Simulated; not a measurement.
The relaxed structure here is a generated cell of MgTe2: the first start was made by placing the elements on the sites of a structure type, and the end was not matched to a known phase here, so it may be hypothetical.

The end point of a relaxation of MgTe$_{2}$. Space group Fd-3m (No. 227), AFLOW prototype AB2_cF48_227_c_e (as in Ti2C). These are r2SCAN (plane waves to 500 eV, PAW, scalar-relativistic) values and carry that method's errors.

```cif
data_Mg4Te8
_chemical_formula_sum 'Mg4 Te8'
_space_group_name_H-M_alt 'P 1'
_space_group_IT_number 1
_cell_length_a 7.87380
_cell_length_b 7.87380
_cell_length_c 7.87380
_cell_angle_alpha 60.000
_cell_angle_beta 60.000
_cell_angle_gamma 60.000
loop_
_space_group_symop_operation_xyz
  'x, y, z'
loop_
_atom_site_label
_atom_site_type_symbol
_atom_site_fract_x
_atom_site_fract_y
_atom_site_fract_z
_atom_site_occupancy
Mg1 Mg 0.62500 0.62500 0.62500 1
Mg2 Mg 0.12500 0.62500 0.62500 1
Mg3 Mg 0.62500 0.12500 0.62500 1
Mg4 Mg 0.62500 0.62500 0.12500 1
Te1 Te 0.88614 0.88614 0.88614 1
Te2 Te 0.34158 0.88614 0.88614 1
Te3 Te 0.88614 0.34158 0.88614 1
Te4 Te 0.88614 0.88614 0.34158 1
Te5 Te 0.36386 0.36386 0.36386 1
Te6 Te 0.90842 0.36386 0.36386 1
Te7 Te 0.36386 0.90842 0.36386 1
Te8 Te 0.36386 0.36386 0.90842 1
```

```yaml
volume_per_atom: 28.76 Å³
band_gap: no gap (metallic)
Density of states at the Fermi level: about 0.99 states/eV/atom (0.05 eV Fermi–Dirac broadening, 6×6×6 k-mesh)
shortest_distances: Mg–Te 2.91 Å; Te–Te 3.59 Å
k-mesh: 6×6×6
```

Band energies at high-symmetry points (eV from the Fermi level; labels of this space group; no spin-orbit coupling), from −5 eV up to 5.0 eV:

```json
[
 {"point": "Γ", "energies": "-4.97 -4.69 -4.69 -4.69 -4.29 -4.03 -4.03 -1.34 -1.34 -1.34 -1.14 -1.14 -1.14 0.23 0.23 0.31 0.31 0.31 0.38 0.38 0.38 1.07 1.07 1.07 2.84 2.84 2.84 3.96 4.43 4.43 4.59"},
 {"point": "X", "energies": "-3.50 -3.50 -3.30 -3.30 -3.23 -3.23 -2.96 -2.96 -2.04 -2.04 -2.03 -2.03 -2.01 -2.01 -1.72 -1.72 -0.31 -0.31 -0.27 -0.27 0.25 0.25 0.29 0.29 4.83 4.83"},
 {"point": "U", "energies": "-3.80 -3.55 -3.52 -3.46 -3.23 -3.06 -2.65 -2.60 -2.56 -2.38 -2.29 -1.94 -1.90 -1.38 -1.36 -0.94 -0.40 -0.38 -0.34 -0.29 -0.20 -0.13 -0.10 0.74 4.58 4.91"},
 {"point": "K", "energies": "-3.80 -3.55 -3.52 -3.46 -3.23 -3.06 -2.65 -2.60 -2.56 -2.38 -2.29 -1.94 -1.90 -1.38 -1.36 -0.94 -0.40 -0.38 -0.34 -0.29 -0.20 -0.13 -0.10 0.74 4.58 4.91"},
 {"point": "L", "energies": "-4.26 -3.93 -3.93 -3.85 -3.67 -3.67 -2.42 -2.21 -2.07 -1.80 -1.80 -1.75 -1.75 -1.64 -0.79 -0.79 -0.62 -0.46 -0.46 -0.38 0.62 0.62 0.75 0.75 3.98 4.13 4.13 4.52 4.72 4.72"},
 {"point": "W", "energies": "-3.68 -3.68 -3.42 -3.42 -2.96 -2.96 -2.68 -2.68 -2.59 -2.59 -2.43 -2.43 -1.15 -1.15 -0.98 -0.98 -0.76 -0.76 -0.73 -0.73 0.07 0.07 0.28 0.28"}
]
```

No spin polarisation in the result.

The run could not lose the symmetry of its start: the end is stationary, and may be a saddle point rather than a minimum.
